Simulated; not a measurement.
An input:

Input:
```yaml
crystal:
  lattice:
    - [3.4446928635, 0.0, 0.0]
    - [0.0, 3.4446928635, 0.0]
    - [0.0, 0.0, 6.048250655]
  atoms:
    - { symbol: Pt, position: [0.5, 0.0, 0.5] }
    - { symbol: Pt, position: [0.0, 0.5, 0.0] }
    - { symbol: S, position: [0.0, 0.0, 0.75] }
    - { symbol: S, position: [0.0, 0.0, 0.25] }
kpoints:
  mp_grid: { grid: [8, 8, 5] }
basis: { xc_grid: 2 }
hamiltonian:
  xc: lda
  pseudopotentials: { kind: paw }
scf:
  occupations: { method: gaussian, width: 0.01 }
relax:
  f_tol: 0.002
  max_steps: 60
  cell: { stress_tol: 0.015 }
output: { eigenvalues: true }
```

**Question.** How many symmetry operations and irreducible k-points will the run report?

**Answer.** 16 operations, 45 of 320 k-points.

**Question.** With a cutoff of 420 eV, how many plane waves at Γ?

**Answer.** 1401.

It took roughly 30 core-seconds on shared server cores.

Space group P4_2/mmc. The workflow started from a Materials Project entry (that database holds measured and hypothetical structures alike); the Crystallography Open Database files this formula in space group No. 131, but the cells were not matched. Whether it is the stable phase at ambient conditions was not checked. Symmetry was held in the LDA relaxation; whether a distortion lowers the energy is not shown. No spin polarisation was allowed. Spin–orbit coupling is left out wherever it is not named.

Potentials: the later of the program's two PAW sets.

The program is a plane-wave DFT code.
